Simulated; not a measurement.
According to plane-wave PAW PBE, SnS in the orthorhombic phase (Cmcm; Sn on 4c, S on 4c) relaxes to a = 3.811 Å, b = 12.171 Å, c = 5.790 Å. Its formation energy from the elements is -0.39 eV/atom, with no fitted shifts.

The Kohn–Sham gap is 1.17 eV (indirect). Electrons at the band edge weigh 0.37, 0.44, 0.97 mₑ (principal values). The hole mass is 0.97, 1.3, 1.8 mₑ (principal values).

The first step of the workflow began from a Materials Project structure, measured or hypothetical; the Crystallography Open Database files this formula in space group No. 63, but the cells were not matched. It is not the phase usual at ambient conditions (space group No. 62). The PBE relaxation kept the symmetry of its start; whether a distortion lowers the energy is not shown. A crystal of weakly bound layers computed without a dispersion correction: the cell and the soft elastic constants depend strongly on that. The references are the lowest solids computed at this level, not always the standard phases. Spin–orbit coupling is left out wherever it is not named.

Potentials: the later of the program's two PAW sets.
